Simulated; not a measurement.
Input:

SiO$_{2}$:
```cif
data_O8Si4
_chemical_formula_sum 'Si4 O8'
_space_group_name_H-M_alt 'P 1'
_space_group_IT_number 1
_cell_length_a 5.08212
_cell_length_b 5.08212
_cell_length_c 7.09643
_cell_angle_alpha 90.000
_cell_angle_beta 90.000
_cell_angle_gamma 90.000
loop_
_space_group_symop_operation_xyz
  'x, y, z'
loop_
_atom_site_label
_atom_site_type_symbol
_atom_site_fract_x
_atom_site_fract_y
_atom_site_fract_z
_atom_site_occupancy
Si1 Si 0.70587 0.70587 0.50000 1
Si2 Si 0.79413 0.20587 0.75000 1
Si3 Si 0.29413 0.29413 0.00000 1
Si4 Si 0.20587 0.79413 0.25000 1
O1 O 0.90596 0.75892 0.32546 1
O2 O 0.74108 0.40596 0.57546 1
O3 O 0.09404 0.24108 0.82546 1
O4 O 0.25892 0.59404 0.07546 1
O5 O 0.40596 0.74108 0.42454 1
O6 O 0.24108 0.09404 0.17454 1
O7 O 0.59404 0.25892 0.92454 1
O8 O 0.75892 0.90596 0.67454 1
```

This is the PBE-relaxed structure.

Q: All from PBE in a plane-wave PAW code, unless another level is named. Predict the formation energy from the elements (no fitted shifts).

A: -2.77 eV/atom.

Q: Predict the band gap.

A: 5.52 eV (direct).

Q: And the hole effective mass?

A: 1.6, 1.9, 1.9 mₑ (principal values).

Q: Predict the weight of the conduction-edge state by species (Voronoi cells).

A: O 79 %, Si 21 %.

Q: Next, the valence-band maximum?

A: at Γ.

Q: And the weight of the valence-edge state by species (Voronoi cells)?

A: O 98 %, Si 2 %.

Space group P4_12_12. The PBE relaxation kept the symmetry of its start. The references are the lowest solids computed at this level, not always the standard phases (solids in place of the gases).

Potentials: the earlier of the program's two PAW sets.
